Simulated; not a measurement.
Ta$_{2}$F$_{2}$N:
```
CELL_PARAMETERS angstrom
      2.92009     0.00000     0.00000
     -1.46005     2.52888     0.00000
      0.00000     0.00000    38.00000
ATOMIC_POSITIONS crystal
  F  0.00000 0.00000 0.42489
  Ta 0.66667 0.33333 0.46380
  N  0.00000 0.00000 0.50000
  Ta 0.33333 0.66667 0.53620
  F  0.00000 0.00000 0.57511
```
The layer is periodic in x and y and isolated along z.

In-plane strain on the r²SCAN+D4-relaxed layer, atoms relaxed; r²SCAN+D4 (plane waves, PAW). Strained cells keep their symmetry and size, so buckling under compression is not allowed; words on stability below refer to the unstrained layer.

```
strain x / y (%)  ΔE (meV/atom)  tension xx (N/m)  tension yy (N/m)  thickness (Å)  work function (eV)
----------------  -------------  ----------------  ----------------  -------------  ------------------
-4 / -4                    59.2            -17.69            -17.69           5.89                3.82
-2 / -2                    14.2             -7.92             -7.92           5.80                3.67
-1 / 0                        …                 …                 …              …                   …
0 / 0                       0.0             -0.01             -0.01           5.71                3.65
1 / 0                       1.2              2.56              0.73           5.68                3.65
2 / 2                         …                 …                 …              …                   …
4 / 4                      46.3             11.42             11.42           5.51                3.80
```

Question: Complete the blanks.

Answer: 
- -1 / 0, ΔE (meV/atom): 1.3
- -1 / 0, tension xx (N/m): -2.97
- -1 / 0, tension yy (N/m): -0.80
- -1 / 0, thickness (Å): 5.73
- -1 / 0, work function (eV): 3.64
- 2 / 2, ΔE (meV/atom): 12.1
- 2 / 2, tension xx (N/m): 6.33
- 2 / 2, tension yy (N/m): 6.33
- 2 / 2, thickness (Å): 5.61
- 2 / 2, work function (eV): 3.69

Space group P-3m1 (M2XT2 MXene (hcp sites)-type). The layer was typed in or built on a layer type; whether it exists free-standing was not checked. Symmetry was held in the r²SCAN+D4 relaxation; whether a distortion lowers the energy is not shown. The workflow began spin-polarised and lost its moments. Scalar-relativistic: spin–orbit coupling is off unless named, which matters more the heavier the elements.

Potentials: the later of the program's two PAW sets.
